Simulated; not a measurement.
One crystal and one scan (energy over volume and axial ratio) at two levels, PBE (plane waves to 420 eV, PAW, scalar-relativistic) and PBEsol (plane waves to 420 eV, PAW, scalar-relativistic), each from its own relaxed cell and on its own mesh. The cell shown is that of PBE.

NbP (NbAs type, space group I4_1md)

```xyz
4
Lattice="-1.6735 1.6735 5.7134 1.6735 -1.6735 5.7134 1.6735 1.6735 -5.7134" Properties=species:S:1:pos:R:3 pbc="T T T"
Nb     0.0000     0.0000    11.4185
Nb     0.0000     1.6735     2.8484
P      0.0000     0.0000     4.7618
P      1.6735     0.0000     1.9051
```

Grid over V/V₀ and (c/a)/(c/a)₀, subscript 0 meaning the relaxed cell; the conventional c axis lies along z; no internal relaxation.

E stands for the smeared free energy. NbP is run without spin polarisation. NbP was placed on the NbAs prototype, which is its known crystal structure. NbP was relaxed with its symmetry unable to fall. As the atoms are clamped, bonds stretch with the cell, which overstates energies and stresses. With partly filled bands, the response to shear is sensitive to the k mesh, so small differences along c/a are uncertain. Percentages come from the unrounded values. Both scans cover V/V₀ from 0.960 to 1.040 and (c/a)/(c/a)₀ from 0.920 to 1.080.

```csv
quantity,PBE,PBEsol,PBE − PBEsol
Lattice constant a (Å),3.347,3.320,+0.027 (+0.8 %)
Lattice constant c (Å),11.43,11.29,+0.14 (+1.2 %)
Relaxed volume (Å³/atom),16.00,15.56,+0.44 (+2.9 %)
"Modulus against c/a change at fixed volume, (3/4V)·∂²E/∂(ln c/a)² (fit, atoms clamped) (GPa)",100,107,-7 (-7 %)
```

PBE gives the higher value for: lattice constant a; lattice constant c; relaxed volume. PBE gives the lower value for: modulus against c/a change at fixed volume. (PBE) At this level the bands of NbP touch or barely overlap. (PBEsol) At this level the bands of NbP touch or barely overlap.

(Under strain, the slope of the energy per volume gives the stress and its curvature an elastic modulus.)
